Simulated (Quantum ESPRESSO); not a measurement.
```
CELL_PARAMETERS angstrom
      3.21235    -3.46443     0.00000
      3.21235     3.46443     0.00000
      0.00000     0.00000     6.08969
ATOMIC_POSITIONS crystal
  Li 0.57367 0.42633 0.75000
  Li 0.42633 0.57367 0.25000
  Ga 0.17773 0.82227 0.75000
  Ga 0.82227 0.17773 0.25000
  H  0.32416 0.67584 0.54723
  H  0.67584 0.32416 0.45277
  H  0.67584 0.32416 0.04723
  H  0.32416 0.67584 0.95277
  H  0.84837 0.75049 0.75000
  H  0.15163 0.24951 0.25000
  H  0.75049 0.84837 0.25000
  H  0.24951 0.15163 0.75000
```
The cell comes from the Materials Project (a computed structure). It is LiGaH4 in Cmcm; whether this form has been observed was not checked. Stability against distortions was not tested. Forces on the atoms reach 0.13 eV/Å at this level.

With PBE (a modified build of Quantum ESPRESSO; gradients by PAW reconstruction on its ground state; JTH PAW datasets, 30 Ha):

```json
[
 {"quantity": "Vzz Ga (a.u.)", "PBE": "0.441"}
]
```

Cores are frozen. Against all-electron runs on small test molecules, this scheme's |Vzz| missed by −8 % on Ga, −3 to +1 % on H. The structure is static (0 K, no zero-point motion).

What does the LDA, on its own JTH datasets and the same geometry, give?


| quantity | LDA | LDA − PBE |
|---|---|---|
| Vzz Ga (a.u.) | 0.454 | +0.014 |

As single numbers, gradients under 0.02 a.u. lie near what cutoff and mesh leave (some 0.003 a.u. in our sweeps).
